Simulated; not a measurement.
C:
```
CELL_PARAMETERS angstrom
      4.43556     0.00000     0.00000
     -2.21778     3.84131     0.00000
      0.00000     0.00000     2.51946
ATOMIC_POSITIONS crystal
  C  0.44797 0.89595 0.25000
  C  0.10405 0.55203 0.25000
  C  0.44797 0.55203 0.25000
  C  0.55203 0.10405 0.75000
  C  0.89595 0.44797 0.75000
  C  0.55203 0.44797 0.75000
```

Relaxed with PBEsol. Special points in fractions of this cell's reciprocal vectors: Γ (0.000, 0.000, 0.000); M (0.500, 0.000, 0.000); K (0.333, 0.333, 0.000); A (0.000, 0.000, 0.500); L (0.500, 0.000, 0.500); H (0.333, 0.333, 0.500).

List the band energies nearest the valence-band maximum at these points for DFT-PBEsol with PAW potentials.

In eV from the valence-band maximum; about four levels below and three above (degenerate sets whole), none deeper than 8.9 eV; points with the same levels are listed once.

```tsv
k	below	above
Γ	-3.69 -3.69 0.00 0.00	2.24 3.38 3.65
M	-5.89 -5.71 -3.72 -1.76	4.65 4.92 5.83
K	-5.35 -5.35 -3.74 -3.48	5.30 5.30 6.66
A	-5.37 -5.37 -5.37 -5.37	5.52 5.52 6.83 6.83
L	-5.44 -5.44 -4.26 -4.26	4.11 4.11 4.59 4.59
H	-5.28 -5.28 -4.51 -4.51	4.15 4.15 5.58 5.58
```

Space group P6_3/mmc. The start of the workflow was typed in or built on a structure type. Its sites differ from those of the usual phase in this space group: another stacking or structure type. Symmetry was held in the PBEsol relaxation; phonons on a q-mesh show no instability.

Potentials: the earlier of the program's two PAW sets. The files were generated under PBE; for other functionals the program regenerates the frozen cores, and for LDA and PBEsol the local potential too.
